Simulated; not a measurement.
MgCdS2 in space group P3m1 (No. 156; Cd on 1b, S on 1b, Mg on 1c, S on 1c) at seven volumes, PBE in a plane-wave PAW code, shape and atoms relaxed at each. One row is withheld.

```csv
V (Å³/atom),P (GPa),gap on the k-mesh (eV)
22.349,6.22,2.19
23.086,3.81,2.10
23.822,1.75,2.01
24.559,0.00,1.92
25.296,-1.50,1.83
26.033,-2.78,1.75
26.769,?,?
```

### Question
Fit the shown pressures and predict the withheld one.

### Answer
Third-order Birch–Murnaghan: P = (3/2)B₀(x^(7/2) − x^(5/2))[1 + (3/4)(B′ − 4)(x − 1)] with x = (V₀/V)^(2/3). Least squares on the six rows gives V₀ = 24.558 Å³/atom, B₀ = 53.97 GPa, B′ = 4.26. At V = 26.769, x = 0.9441 and P = -3.87 GPa. The run itself gave -3.87 GPa.

### Question
Do the same for the gap.

### Answer
A parabola in y = ln(V/V₀) gives E_g = 1.92 + (-2.9)y + (-1)y² eV; at y = 0.0862 that is 1.66 eV. The run gave 1.67 eV.

The start of the workflow was typed in or built on a structure type; neither database checked (COD, Materials Project) lists it. Its standing as an ambient phase is unchecked. The PBE relaxation kept the symmetry of its start; whether a distortion lowers the energy is not shown. The volume moved by 27 % from the start of the relaxation. Spin–orbit coupling is left out wherever it is not named.

Potentials: the earlier of the program's two PAW sets.
